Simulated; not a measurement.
**GaH₇N₂F₄ — coordination and ⁶⁹Ga quadrupole coupling**

Cell: a computed structure from the Materials Project (it need not be an observed phase) whose atoms were relaxed with PBE, the cell held.

Space group C2/m (No. 12); a = 10.7162, b = 6.8525, c = 7.5767 Å, β = 119.18°.

| site | Wyckoff | site symmetry | x | y | z |
| --- | --- | --- | --- | --- | --- |
| Ga1 | 2a | 2/m | 0.0000 | 0.0000 | 0.0000 |
| Ga2 | 2c | 2/m | 0.0000 | 0.0000 | 0.5000 |
| H3 | 4i | m | 0.2128 | 0.0000 | 0.9327 |
| H4 | 4i | m | 0.4517 | 0.0000 | 0.8005 |
| H5 | 8j | 1 | 0.3036 | 0.1202 | 0.6394 |
| H7 | 8j | 1 | 0.7391 | 0.1213 | 0.8528 |
| H9 | 4i | m | 0.3982 | 0.0000 | 0.5482 |
| N17 | 4i | m | 0.7922 | 0.0000 | 0.9358 |
| N18 | 4i | m | 0.3665 | 0.0000 | 0.6553 |
| F21 | 4g | 2 | 0.5000 | 0.2230 | 0.0000 |
| F23 | 4i | m | 0.0697 | 0.0000 | 0.3026 |
| F24 | 8j | 1 | 0.6382 | 0.3018 | 0.6470 |

One atom of each set is listed; the run and its k-mesh use a cell of 28 atoms with edges of 6.36, 6.36, 7.58 Å.

All values are calculated (DFT, r2SCAN, plane waves and PAW, scalar-relativistic, 500 eV cutoff, Γ-centred 4×4×3 k-points, Fermi–Dirac smearing 0.02 eV), not measured.

Q(⁶⁹Ga) = 171.0 mb.

Q: Rank these Ga sites by |C_Q|, smallest first.
A. Ga1: 4 F at 1.90–2.04 Å, 2 N at 2.03 Å
B. Ga2: 6 F at 1.92–1.97 Å

A: B (17.2 MHz, η = 0.07), A (45.4 MHz, η = 0.42).

Like point charges on the first shell alone (each adding as 1/d³) would give the same order.

At this cell the principal stresses reach 5 GPa in size with r2SCAN, which can matter for small gradients. The largest force is 0.4 eV/Å, so the atoms aren't at the calculated equilibrium and relaxing them would move these values.

Timing: the run behind this (28 atoms in its input) took 80 s of wall time on one thread of Arm Neoverse V1, with a peak memory of 1.2 GiB. The command was `dft run input.yaml --threads 1 --pin off --max-ram 3072MiB --backend cpu --events-out ev --progress --plain --runs-dir out`. The host was shared, so the time is rough. The program was a development build.
